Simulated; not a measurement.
**Relaxing Th₂CN**

The computed numbers are results of LDA, scalar-relativistic (no spin polarisation) in a plane-wave PAW code at 420 eV, Γ-centred 10×10×10 mesh, 0.05 eV Gaussian smearing; PAW files: the program's generated set soft_2.

The chain of runs began from a structure of the Materials Project database, expanded in volume; all values here are this work's own. Such entries can be computed or ordered models and not known phases.

Starting cell:

```cif
data_structure
_symmetry_space_group_name_H-M 'P 1'
_symmetry_Int_Tables_number 1
_cell_length_a 6.6040
_cell_length_b 6.6040
_cell_length_c 6.6040
_cell_angle_alpha 33.821
_cell_angle_beta 33.821
_cell_angle_gamma 33.821
_cell_volume 79.52
loop_
_atom_site_label
_atom_site_type_symbol
_atom_site_fract_x
_atom_site_fract_y
_atom_site_fract_z
_atom_site_occupancy
C1 C 0.00000 0.00000 0.00000 1
N1 N 0.50000 0.50000 0.50000 1
Th1 Th 0.24966 0.24966 0.24966 1
Th2 Th 0.75034 0.75034 0.75034 1
```

The first steps of the search for zero pressure:

```tsv
run	level	k-mesh	kind	V (Å³/atom)	P (GPa)	gap on the mesh (eV)
1	LDA	6×6×6	fixed cell	19.88	-17.0	metal
2	LDA	6×6×6	shape and atoms relaxed, volume fixed	19.88	-17.0	metal
```

(1) At which volume does LDA reach zero pressure?

Answer:

(1) 17.63 Å³/atom, about 11.3 % under the start.

The steps that followed:

```tsv
run	level	k-mesh	kind	V (Å³/atom)	P (GPa)	E − E(final) (meV/atom)	gap on the mesh (eV)
3	LDA	6×6×6	shape and atoms relaxed, volume fixed	18.88	-10.9	–	metal
4	LDA	6×6×6	shape and atoms relaxed, volume fixed	17.94	-3.3	–	metal
5	LDA	6×6×6	shape and atoms relaxed, volume fixed	17.60	-0.1	–	metal
6	LDA	10×10×10	shape and atoms relaxed, volume fixed	17.60	0.3	0.0	metal
7	LDA	10×10×10	shape and atoms relaxed, volume fixed	17.67	-0.4	0.0	metal
8	LDA	10×10×10	shape and atoms relaxed, volume fixed	17.63	0.0	0.0	metal
```

Cell and atoms are those of this level's equilibrium.

The final structure (symmetry read at 0.01 Å). Symmetry: R-3m, No. 166, trigonal system. Conventional cell: a = 3.694 Å, b = 3.694 Å, c = 17.905 Å, α = 90.00°, β = 90.00°, γ = 120.00°. C (site symmetry -3m) is surrounded by 6 Th at 2.61 Å. Around N (site symmetry -3m) lie 6 Th at 2.59 Å. Th (site symmetry 3m) has 3 N at 2.59 Å and 3 C at 2.61 Å as nearest neighbours. (Neighbours are counted to 15 % beyond the shortest distance.)

- At the final geometry the gap, band path included, is zero (metallic).
- Against the elements' standard states, run alike and uncorrected, the formation energy is -1.05 eV/atom.
- The runs in the table took roughly 6 core-minutes.

**Why it comes out so.**

With 33 valence electrons in the calculation's cell and no magnetic order, the bands, two electrons each, can't all be full or empty: band theory demands a metal. (Only strong correlation, outside this picture, could make a Mott insulator of it.)

These numbers lack spin–orbit coupling. Spin polarisation wasn't tried.
